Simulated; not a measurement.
**Ge started on a Si site and a Si vacancy, 7.55 Å apart on the ideal sites in zincblende SiC, 63 atoms, charge 0**

The calculation used DFT, PBEsol, PAW, plane waves.

Command:

```sh
dft run in.yaml --threads 2 --pin off --max-ram 20900MiB --runs-dir r --events-out ev --progress --plain --backend cuda --devices 0, --max-vram 18GiB
```

The input less its lattice and atoms:

```yaml
crystal:
  symmetry: { detect: false }
kpoints:
  mp_grid: { grid: [1, 1, 1], shift: [0.25, 0.25, 0.25] }
hamiltonian:
  xc: pbesol
scf:
  occupations: { method: fermi_dirac, width: 0.01 }
relax:
  f_tol: 0.03
  max_steps: 80
  escape_saddle: false
  adjacent_minimum: "off"
output:
  forces: true
  eigenvalues: true
  populations: true
```

Start:

```xyz
63
Lattice="8.7137 0.0000 0.0000 0.0000 8.7137 0.0000 0.0000 0.0000 8.7137" Properties=species:S:1:pos:R:3 pbc="T T T"
Si    0.0299    8.7067    4.3161
Si    8.7007    4.3393    8.7039
Si    0.0159    4.3655    4.3497
Si    4.3422    0.0042    8.6650
Si    4.3886    8.7132    4.3552
Si    4.3398    4.3392    8.7124
Si    2.1786    2.1782    0.0006
Si    2.1571    2.1959    4.3807
Si    2.2057    6.5191    8.6744
Si    2.1969    6.5571    4.3994
Si    6.5058    2.1719    0.0233
Si    6.5405    2.1577    4.3808
Si    6.5182    6.5443    8.7095
Si    6.5857    6.5569    4.3578
Si    2.1884    8.7114    2.1923
Si    2.1816    0.0161    6.5829
Si    2.1683    4.3561    2.1811
Si    2.1941    4.3341    6.5525
Si    6.5226    8.6986    2.1825
Si    6.5053    0.0099    6.5261
Si    6.5245    4.3301    2.1778
Si    6.5224    4.3520    6.5291
Si    8.6991    2.1862    2.1970
Si    8.6862    2.1926    6.5721
Si    8.7009    6.5619    2.2061
Si    0.0630    6.5566    6.5163
Si    4.3716    2.1796    2.2376
Si    4.3404    2.1567    6.5338
Si    4.3382    6.5474    2.1714
Si    4.3325    6.5338    6.5424
Ge    4.3562    4.3788    4.3510
C     1.1013    1.0938    1.0728
C     1.1067    1.0767    5.4390
C     1.0881    5.4519    1.1043
C     1.0977    5.4390    5.4439
C     5.4231    1.0660    1.0912
C     5.4549    1.0813    5.4546
C     5.4483    5.3925    1.0748
C     5.4573    5.4870    5.4700
C     3.2651    3.2747    1.1000
C     3.2845    3.2829    5.4488
C     3.2968    7.6452    1.0916
C     3.3125    7.5591    5.4664
C     7.6307    3.2680    1.0676
C     7.6174    3.2555    5.4953
C     7.5735    7.6368    1.0739
C     7.6071    7.6533    5.4913
C     3.2645    1.0695    3.2638
C     3.2494    1.1160    7.6352
C     3.2452    5.4581    3.2864
C     3.2347    5.4535    7.6201
C     7.6382    1.1208    3.2703
C     7.6457    1.1006    7.6356
C     7.6505    5.4232    3.2636
C     7.6833    5.4877    7.6357
C     1.0756    3.2685    3.2496
C     1.0731    3.2632    7.6151
C     1.0814    7.6702    3.2714
C     1.0807    7.6226    7.6377
C     5.4395    3.2816    3.2531
C     5.4289    3.2849    7.6411
C     5.3973    7.6170    3.2734
C     5.4608    7.6606    7.6423
```

Steps:

```csv
step,energy less the first (eV),largest force component (eV/Å)
start,0.000,2.048
1,-1.586,1.088
2,-2.027,0.413
3,-2.100,0.091
4,-2.103,0.018
```

A structure on the way, about -2.03 eV from the start:

```
Si Ge C
1.0
     8.71371    0.00000    0.00000
     0.00000    8.71371    0.00000
     0.00000    0.00000    8.71371
Si Ge C
30 1 32
Direct
  0.99983 0.00044 0.50046
  0.99964 0.50061 0.00077
  0.00025 0.49932 0.50038
  0.49944 0.00054 0.00095
  0.49984 0.00233 0.50021
  0.49943 0.49945 0.00153
  0.24930 0.25187 0.00034
  0.24863 0.24919 0.50007
  0.25036 0.74894 0.00325
  0.24808 0.75178 0.49917
  0.75090 0.25181 0.00458
  0.75156 0.24801 0.50029
  0.74764 0.74677 0.99819
  0.75140 0.75192 0.50072
  0.24720 0.00188 0.24784
  0.24948 0.00280 0.75138
  0.24873 0.49925 0.24976
  0.24932 0.50067 0.75094
  0.75124 0.00332 0.24888
  0.75159 0.99891 0.75254
  0.75024 0.50021 0.24995
  0.75048 0.49943 0.75145
  0.99993 0.25176 0.24958
  0.00452 0.25214 0.75153
  0.00208 0.74937 0.25020
  0.99774 0.74690 0.74829
  0.49928 0.24912 0.24947
  0.49990 0.24832 0.75213
  0.49912 0.75175 0.24880
  0.50054 0.75154 0.75148
  0.49971 0.49981 0.50022
  0.13777 0.14470 0.13817
  0.12479 0.12534 0.62584
  0.12499 0.62425 0.12576
  0.12588 0.62351 0.62285
  0.62481 0.12558 0.12532
  0.62539 0.12512 0.62608
  0.62232 0.62329 0.12655
  0.62965 0.62984 0.62972
  0.37674 0.37716 0.12607
  0.37108 0.37022 0.62971
  0.37452 0.87662 0.12539
  0.37623 0.87501 0.62412
  0.87530 0.37776 0.12654
  0.87427 0.37575 0.62490
  0.85730 0.85493 0.13918
  0.87582 0.87603 0.62573
  0.37560 0.12563 0.37657
  0.37490 0.12525 0.87666
  0.37039 0.62973 0.37097
  0.37741 0.62413 0.87448
  0.87652 0.12532 0.37547
  0.86271 0.14253 0.86403
  0.87388 0.62397 0.37773
  0.87471 0.62368 0.87529
  0.12491 0.37702 0.37762
  0.12580 0.37806 0.87588
  0.12418 0.87677 0.37521
  0.14010 0.85577 0.85811
  0.62905 0.37008 0.37184
  0.62389 0.37612 0.87522
  0.62420 0.87477 0.37652
  0.62473 0.87587 0.87648
```

End:

```
Si Ge C
1.0
     8.71371    0.00000    0.00000
     0.00000    8.71371    0.00000
     0.00000    0.00000    8.71371
Si Ge C
30 1 32
Direct
  0.99989 0.00064 0.49999
  0.99982 0.50057 0.00042
  0.00115 0.49920 0.50030
  0.49943 0.00064 0.00045
  0.49983 0.00234 0.50048
  0.49969 0.49917 0.00176
  0.24756 0.25016 0.00130
  0.24924 0.24938 0.49954
  0.24929 0.75025 0.00297
  0.24808 0.75187 0.49930
  0.75217 0.25066 0.00481
  0.75138 0.24836 0.50051
  0.74848 0.74821 0.99816
  0.75103 0.75167 0.50079
  0.24634 0.00317 0.24692
  0.24807 0.00305 0.75203
  0.24898 0.49905 0.24959
  0.24933 0.50057 0.75102
  0.75140 0.00297 0.24868
  0.75213 0.99878 0.75269
  0.75042 0.50058 0.24997
  0.75088 0.49920 0.75146
  0.00077 0.25016 0.24815
  0.00416 0.25068 0.75274
  0.00231 0.75026 0.24989
  0.99760 0.74821 0.74914
  0.49892 0.24935 0.24983
  0.49997 0.24836 0.75196
  0.49872 0.75189 0.24873
  0.50013 0.75169 0.75163
  0.49996 0.50049 0.50056
  0.13223 0.13897 0.13275
  0.12481 0.12552 0.62538
  0.12500 0.62466 0.12561
  0.12577 0.62430 0.62381
  0.62479 0.12552 0.12543
  0.62628 0.12505 0.62685
  0.62315 0.62425 0.12640
  0.62963 0.62981 0.63030
  0.37606 0.37637 0.12568
  0.37131 0.37073 0.62973
  0.37438 0.87697 0.12508
  0.37527 0.87480 0.62502
  0.87542 0.37791 0.12653
  0.87494 0.37507 0.62566
  0.86031 0.85920 0.13654
  0.87579 0.87595 0.62542
  0.37530 0.12514 0.37590
  0.37470 0.12545 0.87669
  0.37046 0.62963 0.37108
  0.37653 0.62465 0.87494
  0.87613 0.12542 0.37522
  0.86805 0.13741 0.86861
  0.87433 0.62463 0.37720
  0.87478 0.62392 0.87537
  0.12511 0.37636 0.37669
  0.12590 0.37789 0.87598
  0.12444 0.87697 0.37492
  0.13591 0.85933 0.86105
  0.62911 0.37072 0.37189
  0.62509 0.37508 0.87556
  0.62439 0.87481 0.37597
  0.62481 0.87594 0.87634
```

The run converged.

Time: 6.6 s of wall time on one NVIDIA H100 with 2 processor threads, on a host shared with other runs; peak host memory 1.4 GiB.

Question: How much energy did the relaxation gain, and which atom moved most?

Answer: 2.10 eV in 4 steps, from a start with small random displacements; atom 59 (C) moved 0.22 Å, the median atom 0.04 Å (drift of the whole cell removed).

The run had no spin, and a state with a moment may lie lower. The one k point has no symmetry partners, which can distort the end along one axis.
